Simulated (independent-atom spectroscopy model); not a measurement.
**X-ray reflectivity of Ir / WS₂ / SrTiO₃**

Calculated: specular X-ray reflectivity by Parratt recursion with Névot-Croce roughness and Henke factors; no beam divergence or background; θ is the grazing angle of incidence, not 2θ. Photon energy 17479.3 eV; layers from the top.

| layer | density (g/cm³) | thickness (nm) | roughness of its top (nm) |
| --- | --- | --- | --- |
| Ir | 22.35 | 47.6 | 0.4 |
| WS₂ | 6.46 | 5.44 | 0.18 |
| SrTiO₃ | 5.12 | substrate | 0.58 |

(θ (°), log₁₀ R): (0.060, -0.02), (0.070, -0.02), (0.080, -0.03), (0.090, -0.03), (0.100, -0.04), (0.110, -0.04), (0.120, -0.04), (0.130, -0.05), (0.140, -0.05), (0.150, -0.06), (0.160, -0.06), (0.170, -0.07), (0.180, -0.08), (0.190, -0.09), (0.200, -0.09), (0.210, -0.10), (0.220, -0.12), (0.230, -0.13), (0.240, -0.15), (0.250, -0.18), (0.260, -0.22), (0.270, -0.28), (0.280, -0.39), (0.290, -0.55), (0.300, -0.70), (0.310, -0.84), (0.320, -0.95), (0.330, -1.08), (0.340, -1.13), (0.350, -1.28), (0.360, -1.32), (0.370, -1.38), (0.380, -1.56), (0.390, -1.51), (0.400, -1.59), (0.410, -1.79), (0.420, -1.70), (0.430, -1.74), (0.440, -1.99), (0.450, -1.92)

The reflectivity stays below one half from 0.28° on. Away from its ends the grid shows 3 minima deeper than 0.02 in log₁₀ R, and log₁₀ R is -1.9 at 0.45°. Above the critical angle this step would barely resolve the fastest fringes.
